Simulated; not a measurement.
According to the unnamed program at the PBE level (PAW), MgAl₃N₃O in the monoclinic phase (Pm; Pearson symbol mP8) relaxes to a = 5.086 Å, b = 3.172 Å, c = 5.531 Å, β = 90.1°. Mg has 4 nearest neighbours from 1.98 Å (tetrahedral); Al on 1b has 4 nearest neighbours from 1.80 Å (tetrahedral); O has 4 nearest neighbours from 1.96 Å (tetrahedral); N on 1b has 4 nearest neighbours from 1.80 Å (tetrahedral). Its formation energy from the elements is -1500 meV/atom, with no fitted shifts.

It is gapped at this level: 1.77 eV (direct). The valence maximum lies at Γ and the conduction minimum at Γ. Electrons at the band edge weigh 0.28, 0.28, 0.29 mₑ (principal values). The hole mass is 0.36, 7.6, 22 mₑ (principal values).

An equation-of-state fit gives a bulk modulus of 157 GPa.

The start of the workflow was typed in or built on a structure type; neither database checked (COD, Materials Project) lists it. Whether it is the stable phase at ambient conditions was not checked. The cell was relaxed with PBE under the symmetry of its start; whether a distortion lowers the energy is not shown. The references are the lowest solids computed at this level, not always the standard phases (solids in place of the gases).

Potentials: the earlier of the program's two PAW sets.
